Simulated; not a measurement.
Relaxed-ion elastic tensor of Be12Mo in space group I4/mmm (No. 139; Mo on 2a, Be on 8f, Be on 8i, Be on 8j) in GPa (Voigt order), the unnamed program at the PBEsol level (PAW); density 3.14 g/cm³, 8.29 Å³ per atom.

```
 395  -1.4  41.8   0.0   0.0   0.0
-1.4   395  41.8   0.0   0.0   0.0
41.8  41.8   337   0.0   0.0   0.0
 0.0   0.0   0.0   156   0.0   0.0
 0.0   0.0   0.0   0.0   156   0.0
 0.0   0.0   0.0   0.0   0.0   132
```

Problem. Is the crystal mechanically stable?

Solution. Yes: the smallest eigenvalue of C is 132 GPa.

Problem. Work out the Voigt, Reuss and Hill averages.

Solution. K_V = 144, K_R = 143, K_H = 144; G_V = 159, G_R = 156, G_H = 157 GPa.

Problem. Give Young's modulus, Poisson's ratio, Pugh's ratio and the universal anisotropy index.

Solution. E = 9KG/(3K + G) = 345 GPa; ν = 0.10; K/G = 0.91 (brittle by the Pugh limit of 1.75); A_U = 5G_V/G_R + K_V/K_R − 6 = 0.09.

Problem. Estimate the sound speeds and the Debye temperature.

Solution. v_l = √((K + 4G/3)/ρ) = 10600 m/s, v_t = √(G/ρ) = 7070 m/s, mean 7730 m/s; Θ = (h/k)(3n/4πV)^(1/3) v_m = 1140 K.

Problem. How much does each axis shrink under pressure?

Solution. Linear compressibilities β_i = Σ_j S_ij (j = 1 to 3): x 2.3, y 2.3, z 2.4 per TPa.

The start of the workflow was typed in or built on a structure type; neither database checked (COD, Materials Project) lists it. Whether it is the stable phase at ambient conditions was not checked. Symmetry was held in the PBEsol relaxation; its stability against distortions is not shown here. The run is not spin-polarised. As this level gives no gap, shear constants depend on the k-mesh and smearing (Fermi–Dirac, 0.1 eV here).

Potentials: the earlier of the program's two PAW sets. The files were generated under PBE; for other functionals the program regenerates the frozen cores, and for LDA and PBEsol the local potential too.
